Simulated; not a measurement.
Relaxed candidate structures of TaSi₂:

A. P-62m (No. 189), hP9, AFLOW prototype A2B_hP9_189_fg_bc (C22, as in Fe2P); a = b = 7.0118 Å, c = 3.3472 Å, α = β = 90.00°, γ = 120.00°; Si 3f (0.272, 0.272, 0.000); Si 3g (0.618, 0.618, 0.500); Ta 1b (0.000, 0.000, 0.500); Ta 2c (0.333, 0.667, 0.000)

B. I4/mmm (No. 139), tI6, AFLOW prototype AB2_tI6_139_a_e (C11_b, as in Si2Mo); a = b = 3.2541 Å, c = 8.1563 Å, α = β = γ = 90.00°; Ta 2a (0.000, 0.000, 0.000); Si 4e (0.000, 0.000, 0.332)

C. I4₁/amd, origin choice 1 (No. 141), tI24; a = 3.5145 Å, b = 3.5145 Å, c = 28.8197 Å, α = 90.00°, β = 90.00°, γ = 90.00°; Si 8e (0.000, 0.000, 0.251); Si 8e (0.000, 0.000, 0.403); Ta 8e (0.000, 0.000, 0.076)

D. P4/nmm, origin choice 1 (No. 129), tP6; a = 4.3108 Å, b = 4.3108 Å, c = 5.3738 Å, α = 90.00°, β = 90.00°, γ = 90.00°; Si 2a (0.000, 0.000, 0.000); Si 2c (0.000, 0.500, 0.225); Ta 2b (0.500, 0.500, 0.500)

E. P6₄22 (No. 181), hP9; a = b = 4.759 Å, c = 6.561 Å, α = β = 90.00°, γ = 120.00°; Ta 3c (0.500, 0.000, 0.000); Si 6i (0.159, 0.319, 0.000)

Q: Order them by energy per atom (lowest first) at the level PBEsol (plane waves to 420 eV, PAW, scalar-relativistic).

A: E (reference, the lowest of the structures calculated here), B (+0.07 eV/atom), C (+0.35 eV/atom), A (+0.67 eV/atom), D (+0.79 eV/atom)

Each run could gain symmetry but not lose that of its start, so entries can be saddle points. All of these are generated cells (placed on structure types, drawn at random, substituted or restacked) that were not matched to a known phase here. Energies are at zero temperature and pressure, without zero-point motion. No spin polarisation in the result. A magnetic state may lie lower.
